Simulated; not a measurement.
## MoS2 with Se replacing S: which input changes reach the field gradients?

Cell: a supercell of MoS2 (space group P6_3/mmc) built from an entry of the Crystallography Open Database (COD), with all atoms left at the host's positions.

```cif
data_structure
_symmetry_space_group_name_H-M 'P 1'
_symmetry_Int_Tables_number 1
_cell_length_a 9.5070
_cell_length_b 6.3380
_cell_length_c 12.3240
_cell_angle_alpha 90.000
_cell_angle_beta 90.000
_cell_angle_gamma 120.000
_cell_volume 643.10
loop_
_atom_site_label
_atom_site_type_symbol
_atom_site_fract_x
_atom_site_fract_y
_atom_site_fract_z
_atom_site_occupancy
Mo1 Mo 0.11111 0.33333 0.25000 1
Mo2 Mo 0.11111 0.83333 0.25000 1
Mo3 Mo 0.44444 0.33333 0.25000 1
Mo4 Mo 0.44444 0.83333 0.25000 1
Mo5 Mo 0.77778 0.33333 0.25000 1
Mo6 Mo 0.77778 0.83333 0.25000 1
Mo7 Mo 0.22222 0.16667 0.75000 1
Mo8 Mo 0.22222 0.66667 0.75000 1
Mo9 Mo 0.55556 0.16667 0.75000 1
Mo10 Mo 0.55556 0.66667 0.75000 1
Mo11 Mo 0.88889 0.16667 0.75000 1
Mo12 Mo 0.88889 0.66667 0.75000 1
Se13 Se 0.11111 0.33333 0.62300 1
S14 S 0.11111 0.83333 0.62300 1
S15 S 0.44444 0.33333 0.62300 1
S16 S 0.44444 0.83333 0.62300 1
S17 S 0.77778 0.33333 0.62300 1
S18 S 0.77778 0.83333 0.62300 1
S19 S 0.22222 0.16667 0.12300 1
S20 S 0.22222 0.66667 0.12300 1
S21 S 0.55556 0.16667 0.12300 1
S22 S 0.55556 0.66667 0.12300 1
S23 S 0.88889 0.16667 0.12300 1
S24 S 0.88889 0.66667 0.12300 1
S25 S 0.11111 0.33333 0.87700 1
S26 S 0.11111 0.83333 0.87700 1
S27 S 0.44444 0.33333 0.87700 1
S28 S 0.44444 0.83333 0.87700 1
S29 S 0.77778 0.33333 0.87700 1
S30 S 0.77778 0.83333 0.87700 1
S31 S 0.22222 0.16667 0.37700 1
S32 S 0.22222 0.66667 0.37700 1
S33 S 0.55556 0.16667 0.37700 1
S34 S 0.55556 0.66667 0.37700 1
S35 S 0.88889 0.16667 0.37700 1
S36 S 0.88889 0.66667 0.37700 1
```

Atoms are numbered from 1 in the order listed; like atoms form one site, named after its first atom.

Reference run. All values are calculated (DFT, PBE, plane waves and PAW, scalar-relativistic, 420 eV cutoff, Γ-centred 3×4×2 k-points, Fermi–Dirac smearing 0.01 eV), not measured.

It gives V_zz (10²¹ V/m²) Se -13.09 (η 0.00), Mo8 -8.03 (η 0.04), S14 -5.42 (η 0.11), among others. Each of these runs changes the input as listed (caps on SCF iterations aside):

A. kpoints.mp_grid.grid: [3, 4, 2] → [2, 2, 1]; hamiltonian.dispersion: not typed → d3bj
B. basis.ecutwfc: not typed → 80 eV

**Question.** How does each run end, and how far do the gradients move?

**Answer.** 

```json
{"run": "A", "Se V_zz (η)": "-13.34 (0.01)", "Mo8 V_zz (η)": "-8.24 (0.04)", "S14 V_zz (η)": "-5.52 (0.12)", "largest change of a gradient tensor, all atoms": "0.29", "note": "converged; mesh coarser than the reference's"}
{"run": "B", "Se V_zz (η)": "0.50 (0.67)", "Mo8 V_zz (η)": "10.99 (0.06)", "S14 V_zz (η)": "-2.55 (0.16)", "largest change of a gradient tensor, all atoms": "16.11", "note": "converged; cutoff below the recommended one; no gap left; on Se the largest value lies along another axis"}
```

Run B moves them most, on Mo11 (V_zz from -8.01 to 11.22). Run B holds a cutoff far too low, so its numbers aren't properties of the crystal.

In run A the shift comes from kpoints.mp_grid.grid: the other keys steer the path to self-consistency or leave the density as it is.

On the reference run: The defect repeats with the cell of 36 atoms, so it feels its images: sites between two images don't show the values beside a lone defect, and zeros or small values of η there can come from the images' arrangement. Mo and S carry a gradient in the pure host already, so the values there aren't the defect's effect alone. Without spin–orbit coupling (the program notes it for Mo) the gradients can shift by some per cent, and by up to a factor of two, as the program warns. The neighbours have not yet relaxed around the defect (largest force 2.9 eV/Å), so a real crystal will differ.

Time and hardware: 3 timed runs behind this (inputs of 36 atoms) needed 15 to 79 s of wall time each, on 4 threads of Arm Neoverse V2. Launch command: `dft run input.yaml --threads 4 --pin off --max-ram 8192MiB --backend cpu --events-out ev --progress --plain --runs-dir out`. The machines were shared with other jobs. The program was a development build.
